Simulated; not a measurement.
Here is an unrelaxed guess for SnC₂.

```
Sn C
1.0
     4.21410    0.00000    0.00000
     0.00000    4.21410    0.00000
     0.00000    0.00000    2.77606
Sn C
1 2
Direct
  0.00000 0.00000 0.00000
  0.00000 0.50000 0.50000
  0.50000 0.00000 0.50000
```

Theory: DFT PBE, scalar-relativistic, plane waves, PAW. Plane waves to 420 eV, a k mesh through Γ of 4×4×6 on the computed 3-atom cell and Gaussian smearing (0.10 eV); no spin polarisation.

The zero of energy is the elements' standard structures at the same level; no fitted shifts are applied. The references include grey tin.

Question: Estimate its pressure, forces and energy as it stands.

Answer: The pressure is -5.2 GPa (the mean over three directions, positive in compression), the largest force is 0.00 eV/Å (symmetry fixes the atoms), and the energy is +3.20 eV/atom against the elements. The shortest distance is 2.52 Å.

Question: Is it a good guess?

Answer: A rough one: relaxing gains about 0.62 eV/atom (the start's value is from the coarse mesh, so the gain is rough) in 21 ionic steps and ends at +2.59 eV/atom on the finer mesh. The symmetry stays P4/mmm (No. 123). The volume per atom shrinks by 21.4 %, from 16.4 to 12.9 Å³. The shortest distance goes from 2.52 Å (Sn–C) to 2.39 Å (Sn–C). The ratio c/a of the conventional cell changes by a factor of 1.50. Conventional cell: a = 3.397 Å, c = 3.357 Å. Sn has 8 C at 2.39 Å; around C lie 4 Sn at 2.39 Å and 4 C at 2.40 Å.

The last run used a 14×14×14 mesh for its 3-atom cell and Gaussian smearing of 0.10 eV. The reference form of C is held partly by dispersion forces, which this level lacks. The relaxation can't lower the symmetry of the start, and the grade says only how near the guess is to its own end. Symmetry constrained the relaxation, so the result can be a saddle point. Another cell of SnC2 relaxed alike, in P6/mmm, lies 1.72 eV/atom lower, so this cell isn't the stable form at this level.

Wall-clock times with 3 atoms in the input, where recorded: PBE single point, 1.3 s; PBE cell relaxation (4 runs), 6.5 to 52 s each. They ran on one thread of Arm Neoverse V1. Launch command: `dft run input.yaml --threads 1 --pin off --max-ram 2560MiB --backend cpu --events-out ev --progress --plain --runs-dir out`. Each time covers all that its run computed. The hosts were shared, and the program was a development build.
